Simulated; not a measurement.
## How far is this LiYRh from the hull?

The calculation used an electronic-structure code, DFT PBE, scalar-relativistic, plane waves, PAW. All cells share a 420 eV cutoff and Γ-centred k meshes spaced at most about 0.3 Å⁻¹ (about 0.25 or finer for metals, 2π included). No spin polarisation.

Energies over the elements count from the elements' standard structures at the same level, with no fitted energy shifts.

These are static total energies at zero pressure.

The competitors are the elements and 11 reference phases of this chemical system (from databases or known types, among them Li3Rh, LiRh, LiRh3, LiY3, Y3Rh, Y3Rh2, Y7Rh3, YRh), relaxed at the same level; other known phases may be missing.

The candidate was reached from: BaSbPt type (P-6m2).

```yaml
crystal:
  lattice:
    - [4.35867, 0.00000, 0.00000]
    - [-2.17934, 3.77472, 0.00000]
    - [0.00000, 0.00000, 3.41618]
  atoms:
    - { symbol: Li, position: [0.66667, 0.33333, 0.50000] }
    - { symbol: Y, position: [0.00000, 0.00000, 0.00000] }
    - { symbol: Rh, position: [0.33333, 0.66667, 0.50000] }
```

**Question.** Is it stable, and against what?

**Answer.** Not stable. Its formation energy is -0.408 eV/atom. The lowest competing mixture at this composition is this:

```tsv
phase	space group	source	share of atoms	ΔE_f (eV/atom)
Li	-	element	0.3333	-0.0036
YRh	Pm-3m (No. 221)	Materials Project	0.6667	-0.832
```

The lowest database cell of Li (-0.0036) lies slightly below the reference, hence the non-zero entry.

The mixture lies at -0.556 eV/atom, and the candidate lies 148 meV/atom above it. The candidate matches no cell in the subsets of the Crystallography Open Database and the Materials Project at hand. It is metastable at best. Whether it is a true minimum wasn't tested by phonons.
